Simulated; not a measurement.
Ca$_{3}$SnO (anti-perovskite, Pm-3m), a = 4.7745 Å, b = 4.7745 Å, c = 4.7745 Å, α = 90.00°, β = 90.00°, γ = 90.00°.

PBEsol in a plane-wave PAW code gives no gap without spin–orbit coupling.

**Question.** What happens when spin–orbit coupling is switched on?

**Answer.** A gap of about 0.05 eV opens (the smaller of those on the k-mesh and on the standard path; no search for the edges was made).

The workflow started from an entry of the Crystallography Open Database (COD). Whether it is the stable phase at ambient conditions was not checked. The cell was relaxed with PBEsol under the symmetry of its start; its stability against distortions is not shown here.

Potentials: the later of the program's two PAW sets.
